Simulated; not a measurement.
WS$_{2}$:
```xyz
3
Lattice="1.5939 0.9202 7.4910 -1.5939 0.9202 7.4910 0.0000 -1.8404 7.4910" Properties=species:S:1:pos:R:3 pbc="T T T"
W      0.0000     0.0000    22.4729
S      0.0000     0.0000    16.5529
S      0.0000     0.0000    13.4107
```

Relaxed with PBE. Independent-particle spectrum: no excitons, no local fields, no scissors shift; 0.1 eV broadening; ε₁ of the summed bands alone.

Task: Tabulate the dielectric function from DFT-PBE with PAW potentials.

Result: 

| E (eV) | ε₁ xx | ε₂ xx | ε₁ zz | ε₂ zz |
|---|---|---|---|---|
| 0.0 | 12.02 | 0.00 | 6.80 | 0.00 |
| 0.5 | 12.26 | 0.00 | 6.84 | 0.00 |
| 1.0 | 13.09 | 0.00 | 6.96 | 0.00 |
| 1.5 | 15.28 | 0.00 | 7.18 | 0.00 |
| 2.0 | 16.82 | 5.87 | 7.54 | 0.00 |
| 2.5 | 21.87 | 5.22 | 8.25 | 0.02 |
| 3.0 | 10.78 | 24.82 | 8.99 | 0.21 |
| 3.5 | 1.61 | 10.71 | 9.92 | 1.83 |
| 4.0 | 9.13 | 11.50 | 10.76 | 3.17 |
| 4.5 | 3.23 | 12.86 | 10.91 | 2.69 |
| 5.0 | -0.52 | 10.23 | 12.90 | 5.38 |
| 5.5 | 1.10 | 8.60 | 11.63 | 12.47 |
| 6.0 | -0.81 | 7.63 | 9.06 | 19.33 |
| 6.5 | 1.09 | 7.70 | -2.33 | 9.15 |
| 7.0 | -2.37 | 6.27 | -0.35 | 6.07 |
| 7.5 | -4.34 | 5.12 | 3.47 | 4.54 |
| 8.0 | -0.56 | 3.82 | 3.85 | 5.75 |
| 8.5 | -0.76 | 4.40 | 0.46 | 11.58 |
| 9.0 | -1.08 | 2.82 | 0.07 | 9.01 |
| 9.5 | 0.31 | 3.02 | -3.22 | 6.85 |
| 10.0 | 0.01 | 3.51 | -2.56 | 5.68 |
| 10.5 | -0.46 | 4.01 | -4.83 | 5.34 |
| 11.0 | -0.41 | 3.08 | -3.07 | 2.47 |
| 11.5 | -1.30 | 3.82 | -2.40 | 2.89 |
| 12.0 | -1.29 | 3.08 | -1.75 | 2.59 |

Task: From ε at 2.8 eV (xx: 19.41 + 21.41i), find n, k, the normal reflectivity and the absorption coefficient.

Result: n = 4.91, k = 2.179, R = 50 %, α = 2kE/ħc = 620000 cm⁻¹.

With all bands, ε∞ without local fields is 12.1 (xx = yy), 6.85 (zz).

Space group R3m. A made-up cell: these elements were put on the sites of a structure type; the Crystallography Open Database files this formula in space group No. 160, but the cells were not matched. It is not the phase usual at ambient conditions (space group No. 194). The PBE relaxation kept the symmetry of its start; whether a distortion lowers the energy is not shown. The run is not spin-polarised. The volume moved by 21 % from the start of the relaxation. A crystal of weakly bound layers computed without a dispersion correction: the cell and the soft elastic constants depend strongly on that. Spin–orbit coupling is left out wherever it is not named.

Potentials: the later of the program's two PAW sets.
